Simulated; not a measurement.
Input:

Input:
```yaml
crystal:
  lattice:
    - [0.0, 2.0141306523, 2.0141306523]
    - [2.0141306523, 0.0, 2.0141306523]
    - [2.0141306523, 2.0141306523, 0.0]
  atoms:
    - { symbol: Si, position: [0.0, 0.0, 0.0] }
    - { symbol: C, position: [0.5, 0.5, 0.5] }
kpoints:
  mp_grid: { grid: [17, 17, 17] }
  band_path:
    path:
      - [[0.0, 0.0, 0.0], [0.5, 0.0, 0.5], [0.625, 0.25, 0.625]]  # Γ-X-U
      - [[0.375, 0.375, 0.75], [0.0, 0.0, 0.0], [0.5, 0.5, 0.5], [0.5, 0.25, 0.75], [0.5, 0.0, 0.5]]  # K-Γ-L-W-X
    npoints: 18
hamiltonian:
  xc: r2scan
  pseudopotentials: { paw: { folder: ./paw }, kind: paw }
scf:
  n_extra_bands: 8
  convergence: { dr2_threshold: 0.0000000001 }
  occupations: { method: gaussian, width: 0.05 }
checkpoint: { write: metal.run }
output:
  forces: true
  stress: true
  eigenvalues: true
  cutoff_correction: 700 eV
  dos:
    e_range: [-15.0, 12.0]
    de: 0.05
    nscf_kmesh: { grid: [26, 26, 26] }
    projected: { site_lists: { cell: [C, Si] } }
```

Output (shortened):

```
Pseudopotential: Si, paw, valence charge 4
Pseudopotential: C, paw, valence charge 4
Functional definition: r2SCAN
Crystal: 2 atoms, lattice volume = 16.342 Å³
Basis set: ecut = 500 eV, 411 PW (Γ), exchange–correlation on 96×96×96 points (64 copies of the dense FFT grid, shifted against one another)
Bands: 12, of which v1, the nominal top of the filled ones, is band 4 counted from 1 (3 counted from 0)
Symmetry: 48 space group operations
Space group: Fm-3m (ITA 225), of the structure as read, at distance tolerance 2.5e-5 Å
k-points: 165 of 4913
SCF iter   1: F=—  HF=-890.453372 eV  |F-HF|=—  |Δ(HF+E_count)|=         —  Δρ=1.33e-1  dr2=3.38e0  dr2_τ=4.77e-1  ethr=3.10e-3  ⟨swp⟩=5.8  Hψ=13594  notcnv=0  defer=25
preconditioner: auto → none
SCF iter   2: F=—  HF=-889.616336 eV  |F-HF|=—  |Δ(HF+E_count)|=   8.37e-1  Δρ=3.57e-2  dr2=8.97e-2  dr2_τ=7.43e-2  ethr=3.10e-3  ⟨swp⟩=3.0  Hψ=5913  notcnv=0  defer=291
SCF iter   3: F=—  HF=-889.663061 eV  |F-HF|=—  |Δ(HF+E_count)|=   4.67e-2  Δρ=1.73e-2  dr2=2.20e-2  dr2_τ=8.30e-4  ethr=1.12e-3  ⟨swp⟩=2.4  Hψ=2938  notcnv=0  defer=291
SCF iter   4: F=—  HF=-889.680668 eV  |F-HF|=—  |Δ(HF+E_count)|=   1.76e-2  Δρ=3.50e-3  dr2=8.04e-4  dr2_τ=3.26e-5  ethr=2.74e-4  ⟨swp⟩=3.1  Hψ=3413  notcnv=0  defer=291
SCF iter   5: F=—  HF=-889.681354 eV  |F-HF|=—  |Δ(HF+E_count)|=   6.86e-4  Δρ=4.54e-4  dr2=1.27e-5  dr2_τ=4.74e-7  ethr=1.01e-5  ⟨swp⟩=2.6  Hψ=2465  notcnv=0  defer=291
SCF iter   6: F=—  HF=-889.681367 eV  |F-HF|=—  |Δ(HF+E_count)|=   1.32e-5  Δρ=2.52e-5  dr2=3.86e-8  dr2_τ=7.57e-9  ethr=1.59e-7  ⟨swp⟩=2.4  Hψ=2305  notcnv=0  defer=291
SCF iter   7: F=—  HF=-889.681368 eV  |F-HF|=—  |Δ(HF+E_count)|=   5.01e-7  Δρ=4.60e-6  dr2=2.93e-9  dr2_τ=5.68e-11  ethr=4.83e-10  ⟨swp⟩=2.0  Hψ=2628  notcnv=0  defer=291
SCF iter   8: F=-889.681368 eV  HF=-889.681368 eV  |F-HF|=1.82e-12  |Δ(HF+E_count)|=  2.06e-10  Δρ=3.04e-7  dr2=1.47e-11  dr2_τ=1.95e-13  ethr=1.25e-12  ⟨swp⟩=9.2  Hψ=12099  notcnv=0
SCF 1 converged in 8 iterations: F = -889.681368 eV  dr2 = 1.47e-11
NSCF: frozen V_eff on 110 k-points
NSCF: frozen V_eff on 511 k-points
SCF converged after 8 iterations
Free energy (F): -889.681368 eV
Harris-Foulkes:  -889.681368 eV  (|F-HF|=1.82e-12)
Internal energy: -889.681136 eV  (E = F + TS)
E sigma→0 (E₀):  -889.681252 eV
Entropy (-TS):   -0.000232 eV (-0.116 meV/atom)
Estimated correction to a cutoff of 700 eV: -0.002300 eV
Fermi energy:    14.369735 eV
--- Per-component energies (eV) ---
  E_band       = 53.442003
  E_kinetic    = 138.530780
  E_local      = -42.855793  (includes V_loc(G=0)·N_el)
  E_nonlocal   = 41.913586
  E_hartree    = 19.663534
  E_xc         = -102.513393
  E_vxc        = -119.900888  (∫ρ·V_xc dr)
  E_paw        = -619.763124  (= ΣΔE_a)
  E_vpaw       = -9.339921  (= ΣTr[D̂ρ^β])
  E_aug_tail   = 0.000014  (compensation charges beyond the density's cutoff)
  E_vtau       = 5.767187  (kinetic-family band-sum trace: ∫τ·v_τ [+ j·A + Jᵃ·Aᵃ] dr)
  E_ewald      = -324.555532
  E_core_change = -0.101207  (= ΣΔE_core)
  E_smearing   = -0.000232  (= −TS)
  E_closure    = 0.000000  (closes the sum)
  Σ components = -889.681368   (vs F -889.681368, Δ=0.00e0)
  [band-id]    e_kinetic+e_local+e_nonlocal+2·e_hartree+e_vxc+e_vpaw+e_augmentation_tail+e_vtau = 53.442033   (vs E_band 53.442003, Δ=3.01e-5)
--- Forces (eV/Å), atoms counted from 1 ---
  atom   1  Si     0.00000000     0.00000000     0.00000000
  atom   2  C      0.00000000     0.00000000     0.00000000
  max |Σ_I F_I| component: 0.0 eV/Å
--- Stress (GPa, compression-positive) ---
        0.000054       0.000000       0.000000
        0.000000       0.000054       0.000000
        0.000000       0.000000       0.000054
  P = ⅓ Tr σ = 0.0001 GPa (0.001 kbar)
--- Band table (eV; the first three rows and the last of 165) ---
  k-point 0: bands = ["-5.2246", "14.3920", "14.3920", "14.3920", "22.7786", "23.7777", "23.7777", "23.7777", "28.2857", "28.2857", "28.2857", "28.9934"]
  k-point 1: bands = ["-5.1358", "13.8826", "14.3320", "14.3320", "22.9162", "23.7433", "23.9411", "23.9411", "26.9590", "26.9590", "28.2190", "30.5306"]
  k-point 2: bands = ["-4.8699", "12.5879", "14.1713", "14.1713", "22.6787", "24.1966", "24.1966", "24.2905", "25.8059", "25.8059", "27.9738", "32.5237"]
  k-point 164: bands = ["2.5178", "5.6740", "6.2763", "7.3138", "19.4637", "22.9904", "24.3642", "25.8219", "31.7527", "32.0405", "39.0186", "39.4334"]
```

Cost: around 12 core-seconds (rough) on shared cores.

This is a known high-pressure phase of the composition, computed here at zero pressure and temperature. The r²SCAN relaxation kept the symmetry of its start; whether a distortion lowers the energy is not shown. Its formation energy is positive at this level, so this rock-salt phase is at best metastable at zero pressure.

Potentials: the earlier of the program's two PAW sets. The files were generated under PBE; for other functionals the program regenerates the frozen cores, and for LDA and PBEsol the local potential too.

The program is a plane-wave DFT code.
